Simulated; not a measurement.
TaSiO:
```
CELL_PARAMETERS angstrom
      3.24684     0.00000     0.00000
      0.00000     3.24684     0.00000
      0.00000     0.00000     6.91109
ATOMIC_POSITIONS crystal
  Ta 0.00000 0.50000 0.70414
  Ta 0.50000 0.00000 0.29586
  Si 0.00000 0.00000 0.00000
  Si 0.50000 0.50000 0.00000
  O  0.50000 0.00000 0.60303
  O  0.00000 0.50000 0.39697
```

Relaxed with PBEsol. Special points in fractions of this cell's reciprocal vectors: Γ (0.000, 0.000, 0.000); X (0.000, 0.500, 0.000); M (0.500, 0.500, 0.000); Z (0.000, 0.000, 0.500); R (0.000, 0.500, 0.500); A (0.500, 0.500, 0.500).

Q: List the band energies nearest the Fermi level at these points for PBEsol with spin–orbit coupling in a plane-wave PAW code.

A: In eV from the Fermi level; about four levels below and three above (degenerate sets whole), none deeper than 8.9 eV; points with the same levels are listed once.

```json
[
 {"k": "Γ", "below": "-1.27 -1.27 -0.58 -0.58", "above": "0.07 0.07 0.28 0.28"},
 {"k": "X", "below": "-0.85 -0.85 -0.85 -0.85", "above": "2.30 2.30 2.30 2.30"},
 {"k": "M", "below": "-3.39 -3.39 -3.39 -3.39", "above": "1.02 1.02 1.02 1.02"},
 {"k": "Z", "below": "-0.47 -0.47 -0.24 -0.24", "above": "0.36 0.36 0.51 0.51"},
 {"k": "R", "below": "-0.43 -0.43 -0.43 -0.43", "above": "1.33 1.33 1.33 1.33"},
 {"k": "A", "below": "-0.35 -0.35 -0.35 -0.35", "above": "2.40 2.40 2.40 2.40"}
]
```

Space group P4/nmm. The start of the workflow was typed in or built on a structure type; neither database checked (COD, Materials Project) lists it. Its standing as an ambient phase is unchecked. Symmetry was held in the PBEsol relaxation; its stability against distortions is not shown here. The run is not spin-polarised.

Potentials: the earlier of the program's two PAW sets. The files were generated under PBE; for other functionals the program regenerates the frozen cores, and for LDA and PBEsol the local potential too.
